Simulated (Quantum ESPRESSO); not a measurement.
**¹¹⁹Sn Mössbauer quadrupole splitting in SnI₂**

```
SnI2
1.0
    7.58388     0.00000     0.00000
    0.00000     7.58388     0.00000
    0.00000     0.00000     4.61946
Sn I
2 4
Direct
  0.00000   0.00000   0.00000
  0.50000   0.50000   0.50000
  0.29597   0.29597   0.00000
  0.70403   0.70403   0.00000
  0.20403   0.79597   0.50000
  0.79597   0.20403   0.50000
```
The geometry is a computed Materials Project entry, not a measured one. It is SnI2 in P4₂/mnm; whether this form has been observed was not checked. Stability against distortions was not tested.

Cores are frozen. Sn, I had no test against all-electron runs. Spin–orbit coupling is left out, a limit on Sn, I.

Question: Which quadrupole splittings follow from the PAW reconstruction of the field gradient on a scalar-relativistic PBE ground state (a modified build of Quantum ESPRESSO, JTH datasets) (20 Ha, k-mesh 3×3×5 through Γ), with |Q| = 0.132 barn for the excited I = 3/2 Mössbauer level and E_γ = 23.875 keV? Use Δ = ½|eQVzz|(1 + η²/3)^½ c/E_γ, as seen without magnetic splitting.

Answer: 
```
site             Vzz (10²¹ V/m²)     η  Δ (mm/s)
---------------  ---------------  ----  --------
Sn (atoms 1, 2)            -1.65  0.09      0.14
```
